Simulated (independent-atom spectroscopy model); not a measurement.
Line intensities are computed for a thin foil, without absorption or detector efficiency. Only a fixed set of main lines is modelled (Kα, Kβ; from Sc Lℓ, Lη, Lα, Lβ1-4,6,15, Lγ1-3; from Gd Mα and Mβ, which are rough), and Siegbahn partners within 80 eV are merged at their weighted mean. Lines under 0.5 % are left out. Conditions: 80 keV beam, spectrum up to 40 keV.

**Question.** Every element of the compound shows at least one peak. Which elements are present, and in what ratio?

```
energy (keV)  relative intensity
       0.348                 1.6
       0.353                0.77
       0.396                 1.7
       0.400                0.87
       1.487               100.0
       1.554                 1.3
       4.089                14.4
       4.121                 1.5
       4.460                 1.9
       4.649                38.2
       5.042                16.8
       5.062                 2.6
       5.143                 3.9
       5.384                 6.2
       5.792                 2.8
       6.069                 1.5
      33.034                 1.2
      33.442                 2.3
```

In this model the signal per atom, relative to the largest, is 1.00 for the peak at 4.089, 0.866 for the peak at 1.487, 0.883 for the peak at 4.649.

**Answer.** La₃ScAl₈. Assignments: 0.348 Sc Lℓ, 0.353 Sc Lη, 0.396 Sc Lα1,2, 0.400 Sc Lβ1, 1.487 Al Kα1,2, 1.554 Al Kβ1,3, 4.089 Sc Kα1,2, 4.121 La Lℓ, 4.460 Sc Kβ1,3, 4.649 La Lα1,2, 5.042 La Lβ1, 5.062 La Lβ4, 5.143 La Lβ3, 5.384 La Lβ2,15, 5.792 La Lγ1, 6.069 La Lγ2,3, 33.034 La Kα2, 33.442 La Kα1. Intensity over signal per atom gives Sc 14.4/1.00 ≈ 14, Al 100.0/0.866 ≈ 120, La 38.2/0.883 ≈ 43, in the ratio 1 : 8 : 3.
